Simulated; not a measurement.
B$_{2}$C:
```yaml
crystal:
  lattice:
    - [3.93299, 0.00000, 0.00000]
    - [0.00000, 3.93299, 0.00000]
    - [0.00000, 0.00000, 28.00000]
  atoms:
    - { symbol: C, position: [0.00000, 0.00000, 0.50000] }
    - { symbol: C, position: [0.50000, 0.50000, 0.50000] }
    - { symbol: B, position: [0.15459, 0.65459, 0.51913] }
    - { symbol: B, position: [0.84541, 0.34541, 0.51913] }
    - { symbol: B, position: [0.65459, 0.84541, 0.48087] }
    - { symbol: B, position: [0.34541, 0.15459, 0.48087] }
```
Free-standing layer in the xy plane with vacuum along z and no interaction between images.

Relaxed with PBE. Independent particles, no excitons; A = (ω/c) L ε₂ for a thin sheet at normal incidence, 0.1 eV broadening.

Problem. Tabulate the absorbance from plane-wave PAW PBE.

Solution. 

| E (eV) | A xx (%) |
|---|---|
| 0.2 | 0.0 |
| 0.4 | 0.0 |
| 0.6 | 0.0 |
| 0.8 | 0.0 |
| 1.0 | 0.0 |
| 1.2 | 0.0 |
| 1.4 | 0.0 |
| 1.6 | 0.0 |
| 1.8 | 0.0 |
| 2.0 | 2.0 |
| 2.2 | 24.6 |
| 2.4 | 15.3 |
| 2.6 | 8.4 |
| 2.8 | 6.1 |
| 3.0 | 4.8 |
| 3.2 | 4.1 |
| 3.4 | 3.3 |
| 3.6 | 2.6 |
| 3.8 | 2.0 |
| 4.0 | 3.3 |
| 4.2 | 8.1 |
| 4.4 | 8.6 |
| 4.6 | 7.8 |
| 4.8 | 6.4 |
| 5.0 | 16.8 |
| 5.2 | 12.4 |
| 5.4 | 8.4 |
| 5.6 | 6.2 |
| 5.8 | 5.4 |
| 6.0 | 6.0 |
| 6.2 | 4.1 |
| 6.4 | 4.5 |
| 6.6 | 4.0 |
| 6.8 | 3.5 |
| 7.0 | 3.7 |
| 7.2 | 3.2 |
| 7.4 | 2.9 |
| 7.6 | 4.3 |
| 7.8 | 5.5 |
| 8.0 | 3.8 |

Space group P-42_1m (buckled pentagonal (penta-graphene)-type). The layer was typed in or built on a layer type; whether it exists free-standing was not checked. The PBE relaxation kept the symmetry of its start; whether a distortion lowers the energy is not shown.

Potentials: the later of the program's two PAW sets.
